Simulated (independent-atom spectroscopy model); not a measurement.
# Simulated characterisation of CsNiCl₃

Density 3.738 g/cm³ (from a cell in the Crystallography Open Database); formula mass 298 g/mol; mass fractions Cs 44.6 %, Ni 19.7 %, Cl 35.7 %.

**Electron mean free paths.** Calculated: TPP-2M for λ, Dirac partial waves of free atoms for elastic scattering, and the effective attenuation length L = λ(1 − 0.738 ω), ω being the single-scattering albedo. The TPP-2M gap parameter is set to 0, which shortens the paths if the solid is an insulator. Both formulas are extrapolated above 2 keV.

TPP-2M valence count per formula unit: 32; free-electron plasmon energy 18.2 eV.

| energy (eV) | inelastic λ (nm) | elastic (nm) | transport (nm) | albedo | attenuation length (nm) |
| --- | --- | --- | --- | --- | --- |
| 100 | 0.516 | 0.476 | 1.08 | 0.323 | 0.393 |
| 500 | 1.30 | 0.966 | 3.98 | 0.246 | 1.06 |
| 1950 | 3.67 | 2.10 | 22.1 | 0.142 | 3.29 |
| 2000 | 3.75 | 2.13 | 22.9 | 0.141 | 3.36 |
| 4120 | 6.78 | 3.41 | 65.6 | 0.094 | 6.31 |
| 5000 | 7.96 | 3.88 | 87.5 | 0.083 | 7.47 |
| 8000 | 11.8 | 5.42 | 182 | 0.061 | 11.3 |
| 10000 | 14.3 | 6.35 | 257 | 0.053 | 13.8 |

**Photoelectron survey.** Simulated without chemical shifts from Dirac-Slater cross sections, dipole angular factors and TPP-2M paths; analyser transmission is flat. The TPP-2M gap parameter is set to 0, which shortens the paths if the solid is an insulator. At this photon energy non-dipole terms are ignored and TPP-2M is extrapolated. Listed are full shells bound by more than 14 eV, with kinetic energy above 150 eV and area above 1 % of the strongest (a doublet is listed only if both partners pass the cuts on binding and kinetic energy, and then whole if its stronger partner passes 1 %); Auger lines and the 2s levels of N, O and F are left out, and shallow levels are bands in real solids.

Conditions: photon energy 9251.7 eV, 45° between source and analyser.

| binding energy (eV) | assignment | relative intensity |
| --- | --- | --- |
| 66.2 | Ni 3p3/2 | 1.1 |
| 68.0 | Ni 3p1/2 | 0.60 |
| 77.5 | Cs 4d5/2 | 1.7 |
| 79.8 | Cs 4d3/2 | 1.3 |
| 110.8 | Ni 3s | 2.2 |
| 161.3 | Cs 4p3/2 | 6.1 |
| 172.4 | Cs 4p1/2 | 3.6 |
| 200.0 | Cl 2p3/2 | 1.5 |
| 202.0 | Cl 2p1/2 | 0.77 |
| 232.3 | Cs 4s | 4.5 |
| 270.0 | Cl 2s | 7.6 |
| 726.6 | Cs 3d5/2 | 9.2 |
| 740.5 | Cs 3d3/2 | 6.7 |
| 852.7 | Ni 2p3/2 | 7.8 |
| 870.0 | Ni 2p1/2 | 4.2 |
| 1003.0 | Cs 3p3/2 | 27.9 |
| 1008.6 | Ni 2s | 14.2 |
| 1071.0 | Cs 3p1/2 | 16.4 |
| 1211.0 | Cs 3s | 18.0 |
| 2822.0 | Cl 1s | 83.6 |
| 5012.0 | Cs 2p3/2 | 100.0 |
| 5359.0 | Cs 2p1/2 | 55.8 |
| 5714.0 | Cs 2s | 42.1 |
| 8333.0 | Ni 1s | 32.9 |

**Electron-excited X-ray lines.** Simulated for a thin foil from relativistic binary-encounter-Bethe cross sections with tabulated yields, Coster-Kronig feeding and branching; no absorption or detector response. Only a fixed set of main lines is modelled (Kα, Kβ; from Sc Lℓ, Lη, Lα, Lβ1-4,6,15, Lγ1-3; from Gd Mα and Mβ, which are rough), and Siegbahn partners within 80 eV are merged at their weighted mean. Lines under 0.5 % are left out.

Conditions: 200 keV beam, spectrum up to 20 keV.

| energy (keV) | assignment | relative intensity |
| --- | --- | --- |
| 0.743 | Ni Lℓ | 2.4 |
| 0.760 | Ni Lη | 0.60 |
| 0.851 | Ni Lα1,2 | 31.7 |
| 0.868 | Ni Lβ1 | 8.7 |
| 0.940 | Ni Lβ3,4 | 1.7 |
| 2.622 | Cl Kα1,2 | 100.0 |
| 2.816 | Cl Kβ1,3 | 8.1 |
| 3.795 | Cs Lℓ | 1.2 |
| 4.285 | Cs Lα1,2 | 32.2 |
| 4.620 | Cs Lβ1 | 14.4 |
| 4.690 | Cs Lβ3,4 | 5.7 |
| 4.935 | Cs Lβ2,15 | 4.9 |
| 5.281 | Cs Lγ1 | 2.2 |
| 5.549 | Cs Lγ2,3 | 1.3 |
| 7.472 | Ni Kα1,2 | 33.9 |
| 8.265 | Ni Kβ1,3 | 4.6 |
